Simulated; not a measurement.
MgSe:
```cif
data_Mg2Se2
_chemical_formula_sum 'Mg2 Se2'
_space_group_name_H-M_alt 'P63mc'
_space_group_IT_number 186
_space_group_name_Hall 'P 6c -2c'
_cell_length_a 4.22035
_cell_length_b 4.22035
_cell_length_c 6.78263
_cell_angle_alpha 90.000
_cell_angle_beta 90.000
_cell_angle_gamma 120.000
loop_
_atom_site_label
_atom_site_type_symbol
_atom_site_symmetry_multiplicity
_atom_site_Wyckoff_symbol
_atom_site_fract_x
_atom_site_fract_y
_atom_site_fract_z
_atom_site_occupancy
Mg1 Mg 2 b 0.66667 0.33333 0.49758 1
Se1 Se 2 b 0.33333 0.66667 0.37742 1
```

Relaxed with DFT-PBEsol with PAW potentials. Indices refer to the conventional cell of P6_3mc, a = b = 4.2203 Å, c = 6.7826 Å, α = β = 90.00°, γ = 120.00°.

Q: Simulate the powder diffraction pattern (Co Kα, λ = 1.79026 Å; lines above 1 %) up to 2θ = 90°.

A: Simulated powder pattern, Co Kα, λ = 1.79026 Å (kinematic, ideal powder, no thermal factors, no anomalous dispersion; the 30 strongest lines at most, above 1 %, up to 2θ = 90°):

```csv
2θ (°),d (Å),I/Imax (%),hkl
28.35,3.655,65,(1 0 -1 0)
30.61,3.391,46,(0002)
32.31,3.218,100,(1 0 -1 1)
42.21,2.486,29,(1 0 -1 2)
50.20,2.110,54,(1 1 -2 0)
55.49,1.923,52,(1 0 -1 3)
58.66,1.827,8.5,(2 0 -2 0)
59.95,1.792,42,(1 1 -2 2)
60.97,1.765,16,(2 0 -2 1)
63.73,1.696,2.4,(0004)
67.62,1.609,7.3,(2 0 -2 2)
71.17,1.538,2.6,(1 0 -1 4)
78.07,1.421,20,(2 0 -2 3)
80.78,1.381,6.9,(2 1 -3 0)
82.79,1.354,15,(2 1 -3 1)
85.25,1.322,6.9,(1 1 -2 4)
88.80,1.279,7.5,(2 1 -3 2)
89.47,1.272,16,(1 0 -1 5)
```

The workflow started from a Materials Project entry (that database holds measured and hypothetical structures alike); the Crystallography Open Database copy checked does not list it. COD files the formula under space group No. 225, so this cell is another polymorph or a model. Its standing as an ambient phase is unchecked. The cell was relaxed with PBEsol under the symmetry of its start; whether a distortion lowers the energy is not shown.

Potentials: the later of the program's two PAW sets.
